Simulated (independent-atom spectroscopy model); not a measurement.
Simulated: angle-resolved photoelectron peak ratio of a uniform film on a substrate, with effective attenuation lengths from TPP-2M inelastic mean free paths (nominal band gaps) corrected for elastic scattering by the single-scattering albedo, Dirac-Hartree-Slater cross sections, magic-angle geometry in the dipole approximation. Angles are from the surface normal. Film BN (2.02 g/cm³) on InP (4.81 g/cm³), photon energy 5414.7 eV, peaks N 1s (film) and In 2p3/2 (substrate).

Attenuation lengths: 10.5 nm for the film peak in the film, 4.15 nm for the substrate peak in the film and 2.98 nm in the substrate.

Q: The model is R = R∞·[1 − exp(−d/(L_f cos θ))]/exp(−d/(L_s cos θ)), with L_f and L_s the lengths of the film and substrate peaks in the film, and R∞ = 0.08929 the ratio of the two bulk signals. How thick is the film?

| emission angle (°) | film/substrate ratio |
| --- | --- |
| 0 | 0.0741 |
| 10 | 0.0761 |
| 20 | 0.0829 |
| 30 | 0.0966 |
| 40 | 0.123 |
| 45 | 0.145 |
| 50 | 0.179 |
| 55 | 0.232 |

A: d = 4.0 nm. At normal emission 1 − exp(−d/L_f) = 0.316 and exp(−d/L_s) = 0.381, which gives R ≈ 0.0741.
